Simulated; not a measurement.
# Notes on KSb₂

```yaml
crystal:
  lattice:
    - [6.45434, 0.00000, 0.00000]
    - [0.00000, 7.23424, 0.00000]
    - [0.00000, 0.00000, 3.53800]
  atoms:
    - { symbol: K, position: [0.00000, 0.00000, 0.00000] }
    - { symbol: K, position: [0.50000, 0.50000, 0.50000] }
    - { symbol: Sb, position: [0.18800, 0.35700, 0.00000] }
    - { symbol: Sb, position: [0.81200, 0.64300, 0.00000] }
    - { symbol: Sb, position: [0.68800, 0.14300, 0.50000] }
    - { symbol: Sb, position: [0.31200, 0.85700, 0.50000] }
```

Single point with PBE, no spin polarisation. Cutoff 420 eV, PAW datasets, 5×5×10 Γ-centred k mesh, fermi-dirac filling (width 0.0279 eV).

(1) How is the charge shared?

(2) What happens at the Fermi level?

(3) Where is the largest force?

(4) Is it stable against the elements?

(5) Is the cell too large or too small?

Origin: a known structure type with other elements, at an estimated volume, so it need not be a known compound. Caveats: atoms or cell far from equilibrium.

Results:

(1) Bader charges in e: K +0.50, Sb -0.25. In the mean K gives up most and Sb takes most.

(2) It is a metal, with about 5.8 states/eV a cell as the mean within 0.25 eV of the Fermi level, mostly Sb p (92 %).

(3) The largest is on Sb3 (and as large on other atoms): 2.57 eV/Å, components (-2.36, 1.02, 0.00). It makes 88° with the line to a nearest neighbour, K1 at 2.85 Å.

(4) 1.08 eV an atom against the elements' usual phases (free molecules for gases, crystals otherwise, with no correction for O₂ or N₂), so at this geometry it isn't bound against them. Relaxing would lower it.

(5) The pressure is 13.6 GPa (compression positive), so with the atoms held at these fractions the cell would first expand; the forces are large, so a full relaxation may end otherwise. The principal stresses 6.7, 16.2, 17.9 GPa differ, so its shape would change too.

Timing: the run behind this (6 atoms in its input) took 90 s on one thread (processor not recorded). The program was a development build.
